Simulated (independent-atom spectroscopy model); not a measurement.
Simulated ion backscattering from a thin film (Rutherford cross sections with L'Ecuyer screening, mean atomic weights, no energy loss or resonances); ideal resolution, and atoms about as light as the ion give no peak. Conditions: 1 MeV ⁴He ions, scattering angle 120°.

Q: Every element of the compound shows at least one peak. Which elements are present, and in what ratio?

```
energy (keV)  relative intensity
         134                0.29
         607               100.0
         874                76.8
```

In this model the signal per atom, relative to the largest, is 0.00372 for the peak at 134, 0.0930 for the peak at 607, 1.00 for the peak at 874.

A: LiYMg₁₄. Assignments: 134 Li, 607 Mg, 874 Y. Intensity over signal per atom gives Li 0.29/0.00372 ≈ 77, Mg 100.0/0.0930 ≈ 1100, Y 76.8/1.00 ≈ 77, in the ratio 1 : 14 : 1.
